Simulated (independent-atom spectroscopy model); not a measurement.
## PrCr₂Si₂C: calculated X-ray and electron spectroscopy data

Density 5.963 g/cm³ (from a DFT-relaxed cell); formula mass 313 g/mol; mass fractions Pr 45.0 %, Cr 33.2 %, Si 17.9 %, C 3.8 %.

**X-ray optical constants.** Computed refractive index n = 1 − δ + iβ (Henke tables, independent atoms, no near-edge structure). The attenuation length counts photoabsorption alone, and no critical angle is given where β exceeds 0.3 δ.

| hν (eV) | δ | β | attenuation length (μm) | critical angle (°) |
| --- | --- | --- | --- | --- |
| 84.1 | 4.279e-02 | 1.965e-02 | 0.0597 | – |
| 91.84 | 3.190e-02 | 1.653e-02 | 0.0650 | – |
| 213 | 1.327e-02 | 5.492e-03 | 0.0843 | – |
| 269 | 8.325e-03 | 3.132e-03 | 0.117 | – |
| 277 | 7.753e-03 | 2.916e-03 | 0.122 | – |
| 1740 | 3.286e-04 | 8.221e-05 | 0.690 | 1.47 |
| 2293.2 | 2.018e-04 | 3.987e-05 | 1.08 | 1.15 |
| 2720 | 1.451e-04 | 2.182e-05 | 1.66 | 0.976 |
| 2984.3 | 1.207e-04 | 1.568e-05 | 2.11 | 0.890 |
| 9251.7 | 1.301e-05 | 1.189e-06 | 8.97 | 0.292 |

The total electron density is 1.62 per Å³.

**Photon attenuation.** Mixture-rule values, computed from tabulated elemental coefficients (Elam et al. 2002): photoabsorption, coherent and incoherent scattering.

```
hν (keV)  μ/ρ (cm²/g)  half-value layer (mm)  photo (%)  coherent (%)  incoherent (%)
   8.048        268.5                0.00433       99.1           0.9             0.0
      10        151.7                0.00766       98.7           1.3             0.1
      20        23.46                 0.0496       95.8           3.7             0.5
      50        7.797                  0.149       95.4           2.9             1.6
     100        1.309                  0.888       85.1           5.5             9.4
   122.1       0.8044                   1.45       78.9           6.2            14.9
   140.5       0.5819                   2.00       73.3           6.7            20.0
     246       0.2023                   5.75       43.6           6.8            49.6
     297       0.1565                   7.43       33.5           6.2            60.3
     605      0.08276                   14.0       10.2           3.0            86.8
```

**Photoelectron survey.** Simulated survey. Each area is atoms × Dirac-Hartree-Slater cross section × dipole angular factor (unpolarised light) × TPP-2M mean free path, with flat transmission and tabulated elemental binding energies, so there are no chemical shifts. The TPP-2M gap parameter is set to 0, which shortens the paths if the solid is an insulator. At this photon energy non-dipole terms are ignored and TPP-2M is extrapolated. Listed are full shells bound by more than 14 eV, with kinetic energy above 150 eV and area above 1 % of the strongest (a doublet is listed only if both partners pass the cuts on binding and kinetic energy, and then whole if its stronger partner passes 1 %); Auger lines and the 2s levels of N, O and F are left out, and shallow levels are bands in real solids.

Conditions: photon energy 5414.7 eV, 54.7° between source and analyser.

```tsv
binding energy (eV)	assignment	relative intensity
22.3	Pr 5p	5.5
37.4	Pr 5s	2.5
42.2	Cr 3p	5.8
74.1	Cr 3s	8.0
99.2	Si 2p3/2	1.4
99.8	Si 2p1/2	0.71
115.1	Pr 4d	21.9
149.7	Si 2s	8.4
217.6	Pr 4p3/2	24.3
236.3	Pr 4p1/2	13.5
284.2	C 1s	2.2
304.5	Pr 4s	13.5
574.1	Cr 2p3/2	29.1
583.8	Cr 2p1/2	15.4
696.0	Cr 2s	52.3
928.8	Pr 3d5/2	62.4
948.3	Pr 3d3/2	44.9
1242.0	Pr 3p3/2	97.7
1337.0	Pr 3p1/2	52.9
1511.0	Pr 3s	44.9
1839.0	Si 1s	100.0
```
